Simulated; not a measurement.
A starting guess for Li₂Se:

```
CELL_PARAMETERS angstrom
      0.00000     3.00250     3.00250
      3.00250     0.00000     3.00250
      3.00250     3.00250     0.00000
ATOMIC_POSITIONS crystal
  Li 0.25000 0.25000 0.25000
  Li 0.75000 0.75000 0.75000
  Se 0.00000 0.00000 0.00000
```

What pressure does the unnamed program at the LDA level (PAW) find here?

-2.6 GPa.

Cell and atoms are relaxed under the start's symmetry. What changes?

The volume shrinks by 7.7 % and the energy changes by -12 meV/atom; space group Fm-3m. Structure at the end of this first relaxation, on a coarse k-mesh:
```
CELL_PARAMETERS angstrom
      0.00000     2.92365     2.92365
      2.92365     0.00000     2.92365
      2.92365     2.92365     0.00000
ATOMIC_POSITIONS crystal
  Li 0.25000 0.25000 0.25000
  Li 0.75000 0.75000 0.75000
  Se 0.00000 0.00000 0.00000
```

Symmetry was held in the LDA relaxation.

Potentials: the later of the program's two PAW sets.
